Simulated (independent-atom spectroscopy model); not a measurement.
## X-ray reflectivity of In / Si

Simulated: specular X-ray reflectivity by Parratt recursion with Névot-Croce roughness and Henke factors; no beam divergence or background; θ is the grazing angle of incidence, not 2θ. Photon energy 8047.8 eV; layers from the top.

| layer | density (g/cm³) | thickness (nm) | roughness of its top (nm) |
| --- | --- | --- | --- |
| In | 6.76 | 2.35 | 0.13 |
| Si | 2.33 | substrate | 0.78 |

(θ (°), log₁₀ R): (0.100, -0.03), (0.150, -0.05), (0.200, -0.08), (0.250, -0.62), (0.300, -0.95), (0.350, -1.17), (0.400, -1.34), (0.450, -1.49), (0.500, -1.63), (0.550, -1.75), (0.600, -1.87), (0.650, -1.98), (0.700, -2.09), (0.750, -2.20), (0.800, -2.31), (0.850, -2.41), (0.900, -2.52), (0.950, -2.62), (1.000, -2.73), (1.050, -2.84), (1.100, -2.94), (1.150, -3.05), (1.200, -3.15), (1.250, -3.26), (1.300, -3.36), (1.350, -3.46), (1.400, -3.56), (1.450, -3.66), (1.500, -3.75), (1.550, -3.83), (1.600, -3.91), (1.650, -3.98), (1.700, -4.04), (1.750, -4.10), (1.800, -4.15), (1.850, -4.20), (1.900, -4.25), (1.950, -4.29), (2.000, -4.33), (2.050, -4.36)

The reflectivity stays below one half from 0.25° on. Away from its ends the grid shows no minima deeper than 0.02 in log₁₀ R, and log₁₀ R is -4.4 at 2.05°.
